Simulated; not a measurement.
A run. Input:

Input:
```yaml
crystal:
  lattice:
    - [-2.6275992215, 2.6275992215, 5.2641706609]
    - [2.6275992215, -2.6275992215, 5.2641706609]
    - [2.6275992215, 2.6275992215, -5.2641706609]
  atoms:
    - { symbol: Zn, position: [0.0, 0.0, 0.0] }
    - { symbol: Cu, position: [0.25, 0.75, 0.5] }
    - { symbol: Cu, position: [0.75, 0.25, 0.5] }
    - { symbol: Ge, position: [0.5, 0.5, 0.0] }
    - { symbol: S, position: [0.8728289045, 0.8728289045, 0.4880835666] }
    - { symbol: S, position: [0.1271710955, 0.6152546621, 0.0] }
    - { symbol: S, position: [0.3847453379, 0.3847453379, 0.5119164334] }
    - { symbol: S, position: [0.6152546621, 0.1271710955, 0.0] }
kpoints:
  mp_grid: { grid: [8, 8, 8] }
hamiltonian:
  xc: pbesol
  pseudopotentials: { kind: paw }
scf:
  occupations: { method: fixed }
dielectric: {}
```

Output (shortened):

```
Pseudopotential: Zn, paw, valence charge 12
Pseudopotential: Cu, paw, valence charge 19
Pseudopotential: Ge, paw, valence charge 14
Pseudopotential: S, paw, valence charge 6
Functional definition: PBEsol
Crystal: 8 atoms, lattice volume = 145.381 Å³
Basis set: ecut = 420 eV, 2865 PW (Γ), exchange–correlation on 90×90×90 points (8 copies of the dense FFT grid, shifted against one another)
Bands: 53, of which v1, the nominal top of the filled ones, is band 44 counted from 1 (43 counted from 0)
Symmetry: 8 space group operations
k-points: 260 of 512 (irreducible under 1 space group operation, time reversal used)
SCF iter   1: F=—  HF=-24255.395519 eV  |F-HF|=—  |Δ(HF+E_count)|=         —  Δρ=9.02e-3  dr2=8.40e-2  ethr=1.77e-3  ⟨swp⟩=5.0  Hψ=45031  notcnv=0  defer=1707
preconditioner: auto → Resta (q_TF=auto, 2.509 Å⁻¹)
SCF iter   2: F=—  HF=-24255.392325 eV  |F-HF|=—  |Δ(HF+E_count)|=   3.19e-3  Δρ=8.13e-3  dr2=7.04e-2  ethr=9.55e-5  ⟨swp⟩=2.2  Hψ=27866  notcnv=0  defer=1805
SCF iter   3: F=—  HF=-24255.377667 eV  |F-HF|=—  |Δ(HF+E_count)|=   1.47e-2  Δρ=2.50e-3  dr2=8.43e-3  ethr=8.00e-5  ⟨swp⟩=2.0  Hψ=17544  notcnv=0  defer=1818
SCF iter   4: F=—  HF=-24255.375895 eV  |F-HF|=—  |Δ(HF+E_count)|=   1.77e-3  Δρ=6.08e-4  dr2=5.46e-4  ethr=9.57e-6  ⟨swp⟩=2.0  Hψ=19883  notcnv=0  defer=1819
SCF iter   5: F=—  HF=-24255.375816 eV  |F-HF|=—  |Δ(HF+E_count)|=   7.95e-5  Δρ=2.71e-4  dr2=1.17e-4  ethr=6.21e-7  ⟨swp⟩=2.1  Hψ=18250  notcnv=0  defer=1340
SCF iter   6: F=—  HF=-24255.375848 eV  |F-HF|=—  |Δ(HF+E_count)|=   3.22e-5  Δρ=1.07e-4  dr2=1.43e-5  ethr=1.33e-7  ⟨swp⟩=2.5  Hψ=23331  notcnv=0  defer=951
SCF iter   7: F=—  HF=-24255.375854 eV  |F-HF|=—  |Δ(HF+E_count)|=   6.28e-6  Δρ=5.13e-5  dr2=2.31e-6  ethr=1.63e-8  ⟨swp⟩=2.0  Hψ=21178  notcnv=0  defer=942
SCF iter   8: F=—  HF=-24255.375879 eV  |F-HF|=—  |Δ(HF+E_count)|=   2.52e-5  Δρ=1.38e-5  dr2=2.67e-7  ethr=2.63e-9  ⟨swp⟩=2.0  Hψ=22489  notcnv=0  defer=942
SCF iter  12: F=-24255.375880 eV  HF=-24255.375880 eV  |F-HF|=3.64e-11  |Δ(HF+E_count)|=  6.91e-11  Δρ=2.11e-7  dr2=4.32e-11  ethr=1.00e-12  ⟨swp⟩=10.0  Hψ=49152  notcnv=0
SCF 1 converged in 12 iterations: F = -24255.375880 eV  dr2 = 4.32e-11
NSCF: frozen V_eff on 3 k-points
DFPT response loops at Γ: preconditioner auto → Resta (q_TF=auto, 2.509 Å⁻¹)  ε∞=12.3 (no band partly filled) …
── the response to a field inside a basis, on 10×10×12 k-points: an SCF that follows is theirs, and a resumed run solves both again ──
Crystal: 8 atoms, lattice volume = 145.381 Å³
Bands: 45, of which v1, the nominal top of the filled ones, is band 44 counted from 1 (43 counted from 0)
k-points: 330
SCF iter   1: F=—  HF=-24255.255758 eV  |F-HF|=—  |Δ(HF+E_count)|=         —  Δρ=2.55e-4  dr2=3.40e-5  ethr=1.00e-1
preconditioner: auto → Resta (q_TF=auto, 2.509 Å⁻¹)
SCF iter   2: F=—  HF=-24255.255767 eV  |F-HF|=—  |Δ(HF+E_count)|=   8.67e-6  Δρ=1.99e-4  dr2=2.91e-5  ethr=3.86e-8
SCF iter   3: F=—  HF=-24255.255769 eV  |F-HF|=—  |Δ(HF+E_count)|=   2.00e-6  Δρ=1.06e-4  dr2=9.31e-6  ethr=3.31e-8
SCF iter   4: F=—  HF=-24255.255771 eV  |F-HF|=—  |Δ(HF+E_count)|=   2.05e-6  Δρ=7.15e-5  dr2=4.33e-6  ethr=1.06e-8
SCF iter   5: F=—  HF=-24255.255771 eV  |F-HF|=—  |Δ(HF+E_count)|=   5.25e-8  Δρ=1.94e-5  dr2=5.79e-7  ethr=4.92e-9
SCF iter   6: F=-24255.255771 eV  HF=-24255.255771 eV  |F-HF|=1.75e-8  |Δ(HF+E_count)|=   1.47e-7  Δρ=6.29e-6  dr2=5.82e-8  ethr=6.58e-10
SCF 1 converged in 6 iterations: F = -24255.255771 eV  dr2 = 5.82e-8
DFPT response loops at Γ: preconditioner auto → Resta (q_TF=auto, 2.509 Å⁻¹)  ε∞=11.9 (no band partly filled) …
SCF converged after 12 iterations
Free energy (F): -24255.375880 eV
Harris-Foulkes:  -24255.375880 eV  (|F-HF|=3.64e-11)
Internal energy: -24255.375880 eV  (E = F + TS)
E sigma→0 (E₀):  -24255.375880 eV
Fermi energy:    8.519079 eV
--- Per-component energies (eV) ---
  E_band       = -1121.102272
  E_kinetic    = 1272.976624
  E_local      = -16122.780637  (includes V_loc(G=0)·N_el)
  E_nonlocal   = 1945.542450
  E_hartree    = 7063.207681
  E_xc         = -772.660891
  E_vxc        = -697.029124  (∫ρ·V_xc dr)
  E_paw        = -9369.579603  (= ΣΔE_a)
  E_vpaw       = -1646.228115  (= ΣTr[D̂ρ^β])
  E_aug_tail   = 0.000316  (compensation charges beyond the density's cutoff)
  E_ewald      = -8274.457312
  E_core_change = 2.375493  (= ΣΔE_core)
  E_smearing   =  0.000000  (= −TS)
  E_closure    =  0.000000  (closes the sum)
  Σ components = -24255.375880   (vs F -24255.375880, Δ=0.00e0)
  [band-id]    e_kinetic+e_local+e_nonlocal+2·e_hartree+e_vxc+e_vpaw+e_augmentation_tail = -1121.103123   (vs E_band -1121.102272, Δ=-8.51e-4)
--- Band table (eV; the first three rows and the last of 260) ---
  k-point 0: bands = ["-103.2093", "-103.2093", "-60.7781", "-60.7781", "-60.7777", "-60.7777", "-60.7091", "-60.7091", "-17.1702", "-17.1702", "-17.1583", "-17.1303", "-17.1186", "-6.7335", "-4.8280", "-4.7840", "-4.7840", "-0.7371", "1.1540", "1.2047", …
  k-point 1: bands = ["-103.2093", "-103.2093", "-60.7781", "-60.7781", "-60.7778", "-60.7777", "-60.7091", "-60.7091", "-17.1702", "-17.1702", "-17.1584", "-17.1303", "-17.1185", "-6.6445", "-4.8895", "-4.8368", "-4.8232", "-0.6626", "1.1250", "1.1970", …
  k-point 2: bands = ["-103.2093", "-103.2093", "-60.7781", "-60.7779", "-60.7779", "-60.7777", "-60.7091", "-60.7091", "-17.1703", "-17.1702", "-17.1584", "-17.1303", "-17.1184", "-6.4041", "-5.1003", "-4.9587", "-4.8499", "-0.5407", "1.1018", "1.1838", …
  k-point 259: bands = ["-103.2093", "-103.2093", "-60.7781", "-60.7781", "-60.7777", "-60.7777", "-60.7091", "-60.7091", "-17.1701", "-17.1701", "-17.1584", "-17.1303", "-17.1186", "-6.2724", "-5.5800", "-4.8002", "-4.8002", "-0.5042", "1.0710", "1.1813", …
--- Dielectric response (ions clamped): 3 representative field directions + reference, inside a basis on a mesh of 1200 k-points (Σ response iterations 12) ---
  ε∞ (high-frequency dielectric tensor):
        9.899727     0.000000     0.000000
        0.000000     9.899727     0.000000
        0.000000     0.000000    10.786938
  Born effective charges Z* (e; rows j = field, columns β = displacement):
    site 0:
         2.34392    0.00000    0.00000
         0.00000    2.34392    0.00000
         0.00000    0.00000    1.59486
    site 1:
         0.73424   -0.35447    0.00000
         0.35447    0.73424    0.00000
         0.00000    0.00000    0.48854
    site 2:
         0.73424    0.35447    0.00000
        -0.35447    0.73424    0.00000
         0.00000    0.00000    0.48854
    site 3:
         2.88086    0.00000    0.00000
         0.00000    2.88086    0.00000
         0.00000    0.00000    2.94123
    site 4:
        -1.67332   -0.81091   -0.00038
        -0.81091   -1.67332   -0.00038
        -0.24216   -0.24216   -1.37829
    site 5:
        -1.67332    0.81091    0.00038
         0.81091   -1.67332   -0.00038
         0.24216   -0.24216   -1.37829
    site 6:
        -1.67332   -0.81091    0.00038
        -0.81091   -1.67332    0.00038
         0.24216    0.24216   -1.37829
    site 7:
        -1.67332    0.81091   -0.00038
         0.81091   -1.67332    0.00038
        -0.24216    0.24216   -1.37829
  Z* charge neutrality: 1.367e-2 e pre-enforcement
  solved inside a basis spanned on kpoints, on 10×10×12 k-points transformed towards the longest dipole …
```

Cost: about 25 core-minutes (a rough figure) on shared cores.

Space group I-42m. The workflow started from a Materials Project entry (that database holds measured and hypothetical structures alike); the Crystallography Open Database copy checked does not list it. Its standing as an ambient phase is unchecked. The cell was relaxed with PBEsol under the symmetry of its start; its stability against distortions is not shown here. No spin polarisation was allowed. Spin–orbit coupling is left out wherever it is not named.

Potentials: the later of the program's two PAW sets.

The program is a plane-wave DFT code.
